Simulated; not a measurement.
**antiNiAs-structured PaSb**

The computed numbers are results of PBEsol, scalar-relativistic (collinear spin) in a plane-wave PAW code at 420 eV, 10×10×4 k-mesh, Gaussian smearing of 0.05 eV; PAW files: the program's generated set soft_2.

```
Pa Sb
1.0
     4.02814    0.00000    0.00000
    -2.01407    3.48847    0.00000
     0.00000    0.00000    7.87813
Pa Sb
2 2
Direct
  0.33333 0.66667 0.25000
  0.66667 0.33333 0.75000
  0.00000 0.00000 0.00000
  0.00000 0.00000 0.50000
```

This is a trial structure: such lanthanide and actinide compounds mostly take the rock-salt structure.

Magnetic state: non-magnetic, site spin moments none.

Cell and atoms are those of this level's equilibrium.

Path: Γ–M–K–Γ–A–L–H–A | L–M | H–K, with Γ = (0.000, 0.000, 0.000), M = (0.500, 0.000, 0.000), K = (0.333, 0.333, 0.000), A = (0.000, 0.000, 0.500), L = (0.500, 0.000, 0.500), H = (0.333, 0.333, 0.500) in reciprocal vectors of the calculation's cell.

**Question.** Is it a metal or an insulator, and if it has a gap, where are the band edges on this path?

**Answer.** A metal: bands cross the Fermi level.

Bands as a text map, energy in eV from the Fermi level (dashes), each leg drawn with the same width, + spin up, o spin down, # both:
```
  1.71 | #####   ########  ## ####   ##       #     #   #   ## #         ##
  1.50 |# # ######      ###  ###       #######       ###  ##  #####        
  1.29 | ####     #### ##  ##                               ###            
  1.07 |####          #   ###################################      ########
  0.86 |#########################        #############    #################
  0.64 | ####################  ##################### ######################
  0.43 |############ #########################  ###########################
  0.21 |  ##################       ############### ################ #######
  0.00 |-#--##---##-###-----#--####------------#####---------------########
 -0.21 |##  # ###    # ###   ##########     ###     #  ### ########        
 -0.43 |  ##        #  #  # #   ##     #####         ##   ###              
 -0.64 |           #    #  #   #                             #             
 -0.86 |  #       #      ###  #                               #            
 -1.07 |## #######          ##                                 ####        
 -1.29 | ######           ###                                 ## #         
 -1.50 |###  #####       #############                   #   #   ##        
 -1.71 |###      ##     #   ######## #####            ###  ##   #          
 -1.93 | ###      ##    #  ##             ############  # ##       #       
 -2.14 |    #       ## #  #     #     #                     ## #    ##     
 -2.36 |   # #     #  #          #                     #      ##      #####
 -2.57 |  #   ###      # ###           #                        ### ####   
 -2.79 |         ## #             #             ####  #      #     #### #  
 -3.00 |   ## ######### ##              ##   ###    ##      #######    ####
 -3.21 |    ##       #### #        #      ###             ###             #
 -3.43 |      #   ### # #             ###             ##                  #
 -3.64 |       ###                  ##   #           #  ## ########      # 
 -3.86 |             # # #                ####      #     ##            #  
 -4.07 |            #   #          #          ##                      ##   
        Γ      M      K      Γ      A      L      H      AL       MH      K
```

No spin–orbit coupling, a notable omission for heavy elements. The run wasn't fully tested for a lower electronic state. The starting moments died out; a magnetic state reached from other starts isn't excluded.

Run time: a run of the calculation behind this (4 atoms in its input, 2 SCF iterations) took 34 s of wall time on 4 threads of Arm Neoverse V1, with a peak memory of 1.1 GiB. Command: `dft run input.yaml --threads 4 --pin off --max-ram 4096MiB --backend cpu --events-out ev --progress --plain --runs-dir out`. The host was shared, and the program was a development build.
